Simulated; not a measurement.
TbP:
```
CELL_PARAMETERS angstrom
      0.00000     2.84954     2.84954
      2.84954     0.00000     2.84954
      2.84954     2.84954     0.00000
ATOMIC_POSITIONS crystal
  Tb 0.50000 0.50000 0.50000
  P  0.00000 0.00000 0.00000
```
The run started spin-polarised and ended ferromagnetic.

Relaxed with r²SCAN. Special points in fractions of this cell's reciprocal vectors: Γ (0.000, 0.000, 0.000); X (0.500, 0.000, 0.500); U (0.625, 0.250, 0.625); K (0.375, 0.375, 0.750); L (0.500, 0.500, 0.500); W (0.500, 0.250, 0.750).

Problem. List the band energies nearest the Fermi level at these points for the unnamed program at the r²SCAN level (PAW).

Solution. In eV from the Fermi level; about four levels below and three above (degenerate sets whole), none deeper than 8.9 eV; points with the same levels are listed once.

```
k                      below                above
---  -----------------------  -------------------
Γ ↑  -5.02 -5.02 -5.02 -3.84       0.48 0.48 0.48
X ↑  -2.68 -0.64 -0.64 -0.48  3.26 4.66 5.39 5.39
U ↑  -3.79 -2.77 -2.56 -1.59       1.54 4.74 4.99
L ↑  -4.55 -3.80 -2.35 -2.35       4.46 4.46 4.48
W ↑  -3.79 -2.50 -2.36 -2.36       3.13 3.13 4.11
Γ ↓  -0.50 -0.50 -0.50 -0.38       2.00 2.00 2.00
X ↓  -0.94 -0.94 -0.25 -0.10       1.03 1.25 1.25
U ↓  -2.63 -2.30 -1.55 -0.26       0.90 1.01 1.09
L ↓  -4.32 -2.15 -2.15 -0.30       0.98 1.03 1.03
W ↓  -2.44 -2.13 -2.13 -0.25       0.98 0.98 1.06
```

Space group Fm-3m (rock salt). The first step of the workflow began from a Materials Project structure, measured or hypothetical; the Crystallography Open Database files this formula in space group No. 225, but the cells were not matched. Its standing as an ambient phase is unchecked. Symmetry was held in the r²SCAN relaxation; whether a distortion lowers the energy is not shown. The final state is ferromagnetic, chosen from 3 collinear starts compared on coarse meshes (ties went to the first, and starts can fall back to one state), not a proven ground state. Caveat: open 4f shells can settle in a state that is not the lowest. Other orbital occupations within this spin state were not tried. No Hubbard U is applied. Scalar-relativistic: spin–orbit coupling is off unless named, which matters more the heavier the elements.

Potentials: the later of the program's two PAW sets.
